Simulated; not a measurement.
Unnamed-code input:

Unnamed-code input:
```yaml
crystal:
  lattice:
    - [2.5134198405, -4.0601543217, 0.0]
    - [2.5134198405, 4.0601543217, 0.0]
    - [0.0, 0.0, 3.9101978251]
  atoms:
    - { symbol: Y, position: [0.0, 0.0, 0.0] }
    - { symbol: Si, position: [0.5, 0.5, 0.5] }
    - { symbol: Ni, position: [0.3416837432, 0.6583162568, 0.0] }
    - { symbol: Ni, position: [0.6583162568, 0.3416837432, 0.0] }
    - { symbol: Ni, position: [0.5, 0.0, 0.5] }
    - { symbol: Ni, position: [0.0, 0.5, 0.5] }
kpoints:
  mp_grid: { grid: [10, 10, 11] }
hamiltonian:
  xc: r2scan
  pseudopotentials: { kind: paw }
scf:
  occupations: { method: gaussian, width: 0.05 }
relax:
  f_tol: 0.01
  max_steps: 60
  cell: { stress_tol: 0.015 }
output: { eigenvalues: true }
```

Output (shortened):

```
Relaxation: its limit of steps is 60 (relax.max_steps)
Pseudopotentials: kind: paw
Pseudopotential: Y, paw, valence charge 11
Pseudopotential: Si, paw, valence charge 4
Pseudopotential: Ni, paw, valence charge 18
Functional definition: r2SCAN
Crystal: 6 atoms, lattice volume = 79.806 Å³
Basis set: ecut = 500 eV, 2021 PW (Γ), exchange–correlation on 144×144×120 points (64 copies of the dense FFT grid, shifted against one another)
Bands: 53, of which v1, the nominal top of the filled ones, is band 44 counted from 1 (43 counted from 0)
Symmetry: 8 space group operations
Space group: Cmmm (ITA 65), of the structure as read, at distance tolerance 4.3e-5 Å
k-points: 186 of 1100
PAW frozen core: Y, regenerated for the run's functional
PAW frozen core: Si, regenerated for the run's functional
PAW frozen core: Ni, regenerated for the run's functional
Initial wavefunctions: pseudopotential atomic-orbital guess
Eigensolver: davidson
Functional: x = r2scan, c = r2scan; τ floored in thin density (d = 2e-4 eV/Å³)
all-band conjugate gradients solve this SCF's bands
SCF 1 converged in 13 iterations: F = -27883.503863 eV  dr2 = 2.32e-8
relax step   1: F+E_penalty+E_count = -27883.50386257 eV  Δ(F+E_penalty+E_count) = +0.000e0 eV  max|allowed force component| = 8.458e-3 eV/Å  Δτ_max = 0.0000 Å  P = -0.025 GPa  Ω = 79.806 Å³  (13 SCF iters, dr2 threshold 1.00e-7 eV, accepted)
density extrapolation: transplant  |δρ|_rms = 3.331e-2 e/Å³  SAD shift = 1.367e-3 e/Å³
Crystal: 6 atoms, lattice volume = 79.804 Å³
Initial density: handed on by an earlier stage of this run
Initial wavefunctions: those handed on with the density
SCF 2 converged in 6 iterations: F = -27883.503891 eV  dr2 = 1.84e-8
relax step   2: F+E_penalty+E_count = -27883.50389138 eV  Δ(F+E_penalty+E_count) = -2.881e-5 eV  max|allowed force component| = 7.014e-3 eV/Å  Δτ_max = 0.0001 Å  P = -0.015 GPa  Ω = 79.804 Å³  energy of the carried Pulay correction = +2.894e-6 eV  (6 SCF …
density extrapolation: transplant  |δρ|_rms = 3.331e-2 e/Å³  SAD shift = 3.982e-3 e/Å³
Crystal: 6 atoms, lattice volume = 79.798 Å³
SCF 3 converged in 8 iterations: F = -27883.503906 eV  dr2 = 3.40e-10
relax step   3: F+E_penalty+E_count = -27883.50390596 eV  Δ(F+E_penalty+E_count) = -1.458e-5 eV  max|allowed force component| = 1.464e-3 eV/Å  Δτ_max = 0.0005 Å  P = +0.003 GPa  Ω = 79.798 Å³  energy of the carried Pulay correction = +7.634e-6 eV  (8 SCF …
Crystal: 6 atoms, lattice volume = 79.798 Å³
Initial wavefunctions: pseudopotential atomic-orbital guess (no wavefunctions were taken with the density)
SCF 4 converged in 7 iterations: F = -27883.503903 eV  dr2 = 2.13e-12
relax step   4: F+E_penalty+E_count = -27883.50390252 eV  Δ(F+E_penalty+E_count) = +3.433e-6 eV  max|allowed force component| = 1.474e-3 eV/Å  Δτ_max = 0.0000 Å  P = +0.003 GPa  Ω = 79.798 Å³  stress off target by 7.10e-3 GPa  SCF on the basis re-selected at …
SCF converged after 7 iterations
Free energy (F): -27883.503903 eV
Harris-Foulkes:  -27883.503903 eV  (|F-HF|=0.00e0)
Internal energy: -27883.499993 eV  (E = F + TS)
E sigma→0 (E₀):  -27883.501948 eV
Entropy (-TS):   -0.003909 eV (-0.652 meV/atom)
Fermi energy:    15.702602 eV
--- Per-component energies (eV) ---
  E_band       = -1419.555158
  E_kinetic    = 1489.139459
  E_local      = -17644.143338  (includes V_loc(G=0)·N_el)
  E_nonlocal   = 2637.108168
  E_hartree    = 7550.843893
  E_xc         = -539.622445
  E_vxc        = -748.103236  (∫ρ·V_xc dr)
  E_paw        = -9943.268725  (= ΣΔE_a)
  E_vpaw       = -2305.167070  (= ΣTr[D̂ρ^β])
  E_aug_tail   = 0.000970  (compensation charges beyond the density's cutoff)
  E_vtau       = 49.922218  (kinetic-family band-sum trace: ∫τ·v_τ [+ j·A + Jᵃ·Aᵃ] dr)
  E_ewald      = -11432.127314
  E_core_change = -1.430661  (= ΣΔE_core)
  E_smearing   = -0.003909  (= −TS)
  E_closure    =  0.000000  (closes the sum)
  Σ components = -27883.503903   (vs F -27883.503903, Δ=0.00e0)
--- Forces (eV/Å), atoms counted from 1 ---
  atom   1  Y      0.00000000     0.00000000     0.00000000
  atom   2  Si     0.00000000     0.00000000     0.00000000
  atom   3  Ni     0.00000000    -0.00147367     0.00000000
  atom   4  Ni     0.00000000     0.00147367     0.00000000
  atom   5  Ni     0.00000000     0.00000000     0.00000000
  atom   6  Ni     0.00000000     0.00000000     0.00000000
  max |Σ_I F_I| component: 2.17e-19 eV/Å
--- Stress (GPa, compression-positive) ---
        0.006147       0.000000       0.000000
        0.000000       0.007098       0.000000
        0.000000       0.000000      -0.003352
  P = ⅓ Tr σ = 0.0033 GPa (0.033 kbar)
  The stress holds the Pulay correction. Without it, at fixed plane waves, as pw.x and ABINIT print it: P = -0.1230 GPa
  The stress includes an estimate of the error left by incomplete SCF convergence (largest component  0.0000 GPa …
--- Band table (eV; the first three rows and the last of 186) ---
  k-point 0: bands = ["-91.0931", "-91.0781", "-91.0396", "-91.0393", "-50.1726", "-50.1500", "-50.1221", "-50.0938", "-49.9810", "-49.9463", "-49.9428", "-49.9247", "-49.8957", "-49.8868", "-49.8742", "-49.8713", "-27.8562", "-7.2915", "-7.2366", "-7.2365", …
  k-point 1: bands = ["-91.0928", "-91.0781", "-91.0399", "-91.0393", "-50.1699", "-50.1621", "-50.1098", "-50.0932", "-49.9850", "-49.9527", "-49.9425", "-49.9211", "-49.8917", "-49.8868", "-49.8748", "-49.8717", "-27.8556", "-7.2900", "-7.2495", "-7.2355", …
  k-point 2: bands = ["-91.0918", "-91.0781", "-91.0409", "-91.0393", "-50.1805", "-50.1621", "-50.0918", "-50.0911", "-49.9943", "-49.9665", "-49.9418", "-49.9154", "-49.8867", "-49.8824", "-49.8764", "-49.8727", "-27.8538", "-7.2860", "-7.2840", "-7.2328", …
  k-point 185: bands = ["-91.0884", "-91.0781", "-91.0432", "-91.0403", "-50.2168", "-50.1251", "-50.0869", "-50.0588", "-50.0183", "-50.0028", "-49.9394", "-49.9206", "-49.8828", "-49.8810", "-49.8676", "-49.8626", "-27.8467", "-7.3824", "-7.2766", …
  band table: 53 of 53 bands, residual norms ≤ 1.0e-3 eV
--- Relaxed structure (3 steps of the walk, 3 accepted, 1 SCFs on fresh bases) ---
  F+E_penalty+E_count = -27883.50390252 eV   max|allowed force component| = 1.474e-3 eV/Å   (the final SCF, on the basis selected at the relaxed cell)
to start a new deck from the relaxed geometry:
  cell:  # Å, volume = 79.7983 Å³
    - [2.514829574971676, -4.0576999017684425, 0.0]
    - [2.514829574971676, 4.0576999017684425, 0.0]
    - [0.0, 0.0, 3.909987689391722]
  atoms:
    - { symbol: Y, position: [0.0, 0.0, 0.0] }
    - { symbol: Si, position: [0.5, 0.5, 0.49999999999999994] }
    - { symbol: Ni, position: [0.34175773040214463, 0.6582422695978554, 0.0] }
    - { symbol: Ni, position: [0.6582422695978554, 0.34175773040214463, 0.0] }
    - { symbol: Ni, position: [0.5, 2.7755575615628914e-17, 0.49999999999999994] }
    - { symbol: Ni, position: [2.7755575615628914e-17, 0.5, 0.49999999999999994] }
```

Cost: roughly 10 core-minutes on shared cores.

The first step of the workflow began from a Materials Project structure, measured or hypothetical; the Crystallography Open Database copy checked does not list it. Its standing as an ambient phase is unchecked. The cell was relaxed with r²SCAN under the symmetry of its start; its stability against distortions is not shown here. No spin polarisation was allowed. Spin–orbit coupling is left out wherever it is not named.

Potentials: the later of the program's two PAW sets.

The unnamed code is a plane-wave DFT program.
